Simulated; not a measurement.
Here is the system:

VGe2:
```xyz
9
Lattice="4.7754 0.0000 0.0000 -2.3877 4.1356 0.0000 0.0000 0.0000 6.5805" Properties=species:S:1:pos:R:3 pbc="T T T"
V      2.3877     0.0000     0.0000
V      1.1939     2.0678     2.1935
V     -1.1939     2.0678     4.3870
Ge     2.3877     2.7608     0.0000
Ge    -1.1970     3.4482     2.1935
Ge     1.1907     0.6874     4.3870
Ge     0.0000     1.3749     0.0000
Ge     3.5847     0.6874     2.1935
Ge     1.1970     3.4482     4.3870
```
The run is spin-polarised, in the one order tried: ferromagnetic.

This is the r²SCAN-relaxed structure.

### Question
All from DFT-r²SCAN with PAW potentials, unless another level is named. Give the Bader charges.

### Answer
V +0.95, Ge -0.47 e.

Space group P6_222. The first step of the workflow began from a Materials Project structure, measured or hypothetical; the Crystallography Open Database copy checked does not list it. Whether it is the stable phase at ambient conditions was not checked. The cell was relaxed with r²SCAN under the symmetry of its start; its stability against distortions is not shown here. The final state is ferromagnetic, the only order run, not a proven ground state. Other orbital occupations within this spin state were not tried.

Potentials: the later of the program's two PAW sets.
